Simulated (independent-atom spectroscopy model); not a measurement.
Calculated: angle-resolved photoelectron peak ratio of a uniform film on a substrate, with effective attenuation lengths from TPP-2M inelastic mean free paths (nominal band gaps) corrected for elastic scattering by the single-scattering albedo, Dirac-Hartree-Slater cross sections, magic-angle geometry in the dipole approximation. Angles are from the surface normal. Film In₂O₃ (6.74 g/cm³) on SiC (3.21 g/cm³), photon energy 1253.6 eV, peaks In 3d5/2 (film) and C 1s (substrate).

Attenuation lengths: 1.27 nm for the film peak in the film, 1.47 nm for the substrate peak in the film and 1.93 nm in the substrate.

Problem. The model is R = R∞·[1 − exp(−d/(L_f cos θ))]/exp(−d/(L_s cos θ)), with L_f and L_s the lengths of the film and substrate peaks in the film, and R∞ = 5.243 the ratio of the two bulk signals. How thick is the film?

```tsv
emission angle (°)	film/substrate ratio
0	1.96
10	1.99
20	2.10
30	2.31
40	2.66
45	2.93
50	3.28
55	3.77
```

Solution. d = 0.42 nm. At normal emission 1 − exp(−d/L_f) = 0.281 and exp(−d/L_s) = 0.752, which gives R ≈ 1.96.
